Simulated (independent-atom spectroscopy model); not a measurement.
**Rb₂SnH₁₂N₆: X-ray fluorescence**

Material: Rb₂SnH₁₂N₆, density 2.804 g/cm³ (from a DFT-relaxed cell). Calculated with the Sherman equation for a thick sample under monochromatic light: primary fluorescence only, ideal detector. Only a fixed set of main lines is modelled (Kα, Kβ; from Sc Lℓ, Lη, Lα, Lβ1-4,6,15, Lγ1-3; from Gd Mα and Mβ, which are rough), and Siegbahn partners within 80 eV are merged at their weighted mean. Lines under 1 keV or 0.3 % are left out.

Conditions: 40 keV photons, incidence 90°, take-off 30° from the surface.

```csv
energy (keV),assignment,relative intensity,depth (μm)
3.443,"Sn Lα1,2",0.33,3.0
13.375,"Rb Kα1,2",53.9,49
14.958,"Rb Kβ1,3",10.8,63
15.185,Rb Kβ2,1.3,65
25.044,Sn Kα2,52.5,77
25.271,Sn Kα1,100.0,78
28.471,"Sn Kβ1,3",35.8,99
29.111,Sn Kβ2,7.0,100
```

The depth is the 1/e sampling depth of each line in this geometry.

No peak is listed for H, N: its lines are not excited, lie outside the range or fall under the cut.
